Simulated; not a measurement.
## Calculated Bi-209 nuclear quadrupole resonance for BiTe under strain

Cell: a structure deposited in the COD, relaxed with PBE at fixed cell and then changed (z stretched by 3 %, ions relaxed).

```yaml
crystal:
  lattice:
    - [4.42200, 0.00000, 0.00000]
    - [-2.21100, 3.82956, 0.00000]
    - [0.00000, 0.00000, 24.77150]
  atoms:
    - { symbol: Bi, position: [0.00000, 0.00000, 0.12634] }
    - { symbol: Bi, position: [0.00000, 0.00000, 0.87366] }
    - { symbol: Bi, position: [0.33333, 0.66667, 0.29085] }
    - { symbol: Bi, position: [0.66667, 0.33333, 0.70915] }
    - { symbol: Bi, position: [0.66667, 0.33333, 0.46583] }
    - { symbol: Bi, position: [0.33333, 0.66667, 0.53417] }
    - { symbol: Te, position: [0.33333, 0.66667, 0.05679] }
    - { symbol: Te, position: [0.66667, 0.33333, 0.94321] }
    - { symbol: Te, position: [0.66667, 0.33333, 0.20908] }
    - { symbol: Te, position: [0.33333, 0.66667, 0.79092] }
    - { symbol: Te, position: [0.00000, 0.00000, 0.36128] }
    - { symbol: Te, position: [0.00000, 0.00000, 0.63872] }
```

Sites (sets of like atoms) are named by element and the number of their first atom in this list.

Level of theory: DFT, PBE, plane waves and PAW, scalar-relativistic, 420 eV cutoff, Γ-centred 11×11×2 k-points, Fermi–Dirac smearing 0.05 eV.

Bi-209: I = 9/2, Q = -516.0 mb (year-2017 value). Static lattice, zero field.

Task: Predict the zero-field Bi-209 lines of each site.

Result: For I = 9/2 and η = 0 the lines are |C_Q|/24 times 1, 2, 3 and 4; η shifts the lowest up most.

```json
{"site": "Bi1", "atoms": "1, 2", "V_zz (10²¹ V/m²)": "1.03", "C_Q (MHz)": "-12.9", "η": "0.00", "line frequencies (MHz)": "0.536, 1.07, 1.61, 2.15"}
{"site": "Bi3", "atoms": "3, 4", "V_zz (10²¹ V/m²)": "3.09", "C_Q (MHz)": "-38.6", "η": "0.00", "line frequencies (MHz)": "1.61, 3.21, 4.82, 6.43"}
{"site": "Bi5", "atoms": "5, 6", "V_zz (10²¹ V/m²)": "5.46", "C_Q (MHz)": "-68.1", "η": "0.00", "line frequencies (MHz)": "2.84, 5.68, 8.52, 11.4"}
```

An axis of threefold or higher order runs through Bi1, Bi3 and Bi5, so V_zz lies along it and η is zero.

Spin–orbit coupling is left out, which by the program's warning shifts gradients at and beside heavy atoms such as Bi by some per cent, and by up to a factor of two. Newer work puts Q(²⁰⁹Bi) near −420 mb, which would lower these couplings by about a fifth. With a gap of 0.11 eV under a smearing of 0.05 eV the band edges are partly filled, so small gradients can hang on the smearing and the k-mesh.

The run behind this (12 atoms in its input) took 1.9 min of wall time on 4 threads of Intel Xeon Platinum 8259CL (Skylake/Cascade Lake), with a peak memory of 2.2 GiB. Launch command: `dft run input.yaml --threads 4 --pin off --max-ram 8192MiB --backend cpu --events-out ev --progress --plain --runs-dir out`. The host was shared with other jobs. The program was a development build.
